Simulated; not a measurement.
TiPbO₃ (cubic perovskite): values from a third-order Birch-Murnaghan fit to a volume scan beside measured ones. Computed values: PBEsol (plane waves to 420 eV, PAW, scalar-relativistic). Spin-orbit coupling is left out, though Pb is heavy. The PAW data are the program's earlier set. This is a high-temperature form of TiPbO3. TiPbO3 is run without spin polarisation. TiPbO3 was relaxed with its symmetry unable to fall.

| quantity | reference | kind |
|---|---|---|
| Lattice constant a (Å) | 3.93 | measured at or taken to low temperature |

References as given in: D. I. Bilc, R. Orlando, R. Shaltaf et al., Physical Review B (2008), arXiv:0805.0753.

Task: What does PBEsol give, and how far is that from the reference?

Result: 
| quantity | PBEsol | difference |
|---|---|---|
| Lattice constant a (Å) | 3.920 | -0.3 % |

For the lattice constant a it lies within 0.3 % of the reference.

(Under strain, the slope of the energy per volume gives the stress and its curvature an elastic modulus.)
